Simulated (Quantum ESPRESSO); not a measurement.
# Band energies of MgAl2H8

```
CELL_PARAMETERS angstrom
      5.23273     0.00000     0.00000
     -2.61636     4.53168     0.00000
      0.00000     0.00000     6.04250
ATOMIC_POSITIONS crystal
  H  0.83244 0.16756 0.18992
  H  0.16756 0.83244 0.81008
  H  0.83244 0.66488 0.18992
  H  0.16756 0.33512 0.81008
  H  0.33512 0.16756 0.18992
  H  0.66488 0.83244 0.81008
  H  0.33333 0.66667 0.44043
  H  0.66667 0.33333 0.55957
  Mg 0.00000 0.00000 0.00000
  Al 0.33333 0.66667 0.70576
  Al 0.66667 0.33333 0.29424
```

norm-conserving PBEsol (Quantum ESPRESSO, 84 Ry, scalar-relativistic); path ΓMKΓALHA,LM,KH; energies in eV from the valence-band maximum.

```
k (1/Å)  point  band 8  band 9  band 10  band 11  band 12  band 13  band 14  band 15
-------  -----  ------  ------  -------  -------  -------  -------  -------  -------
0.00         Γ   -1.12   -1.12    -0.59    -0.59    -0.22     4.36     5.95     6.00
0.23             -1.30   -1.25    -0.93    -0.51    -0.08     4.86     5.83     5.93
0.69         M   -1.64   -1.52    -0.76    -0.65    -0.38     5.16     5.43     5.50
0.69         K   -1.44   -1.08    -1.08    -0.58    -0.58     4.61     5.70     5.70
1.09             -1.63   -1.15    -0.91    -0.60    -0.19     5.19     5.61     5.93
1.49         Γ   -1.12   -1.12    -0.59    -0.59    -0.22     4.36     5.95     6.00
1.67             -1.11   -1.11    -0.59    -0.59    -0.23     4.31     5.76     5.77
2.01         A   -1.07   -0.67    -0.60    -0.60    -0.46     4.18     5.16     5.32
2.36             -1.35   -1.22    -0.64    -0.62    -0.31     4.74     5.79     5.86
2.53             -1.89   -1.30    -0.64    -0.60    -0.38     5.14     6.21     6.39
2.71         L   -2.12   -1.34    -0.65    -0.56    -0.43     5.32     6.42     6.64
2.91             -2.04   -1.63    -1.29    -0.21    -0.11     5.72     6.21     6.92
3.11         H   -1.83   -1.81    -1.81    -0.02    -0.02     6.16     6.63     6.89
3.37             -1.82   -1.41    -1.38    -0.31    -0.05     5.52     5.84     6.74
3.64             -1.27   -0.91    -0.82    -0.61    -0.24     4.55     5.42     5.91
3.77             -1.11   -0.70    -0.66    -0.64    -0.37     4.27     5.29     5.44
3.91         A   -1.07   -0.67    -0.60    -0.60    -0.46     4.18     5.16     5.32
3.91         L   -2.12   -1.34    -0.65    -0.56    -0.43     5.32     6.42     6.64
4.25             -1.74   -1.48    -0.86    -0.44    -0.44     5.12     5.50     6.01
4.43         M   -1.64   -1.52    -0.76    -0.65    -0.38     5.16     5.43     5.50
4.43         K   -1.44   -1.08    -1.08    -0.58    -0.58     4.61     5.70     5.70
4.60             -1.53   -1.34    -1.34    -0.35    -0.35     4.85     5.93     5.93
4.95         H   -1.83   -1.81    -1.81    -0.02    -0.02     6.16     6.63     6.89
```

The PBEsol gap is indirect, 4.18 eV, from 17 % of the way from H to A to A; the smallest direct gap is 4.52 eV. Another valence extremum on the path lies within 0.02 eV, too close to call.

Geometry of the Materials Project entry, not relaxed at this level.

The structure is a Materials Project entry; no match was found in the copy of COD used, and its stability was not checked.

The distance between layers or molecules is the database entry's, not relaxed here. Functionals without dispersion can leave it too large, which widens gaps and weakens the response across layers: the numbers belong to this cell.
